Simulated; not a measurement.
Consider the following.

FeS:
```
FeS
1.0
    3.33009     0.00000     0.00000
   -1.66504     2.88394     0.00000
    0.00000     0.00000     5.09016
Fe S
2 2
Direct
  0.00000   0.00000   0.00000
  0.00000   0.00000   0.50000
  0.33333   0.66667   0.25000
  0.66667   0.33333   0.75000
```

This is the PBE-relaxed structure.

**Question.** All from DFT-PBE with PAW potentials, unless another level is named. Estimate the electronic character.

**Answer.** metallic (no gap).

**Question.** Give the formation energy from the elements (no fitted shifts).

**Answer.** -248 meV/atom.

**Question.** Give the density of states at the Fermi level.

**Answer.** 1.1 states/eV per atom (mean over ±0.08 eV).

Space group P6_3/mmc (NiAs type). The workflow started from an entry of the Crystallography Open Database (COD), which files this formula under 3 space groups. Its standing as an ambient phase is unchecked. The cell was relaxed with PBE under the symmetry of its start; whether a distortion lowers the energy is not shown. The workflow began spin-polarised and lost its moments. The volume moved by -17 % from the start of the relaxation. The volume fell by over 15 % from the filed cell, which may lack light atoms or belong to other conditions. The references are the lowest solids computed at this level, not always the standard phases.

Potentials: the later of the program's two PAW sets.
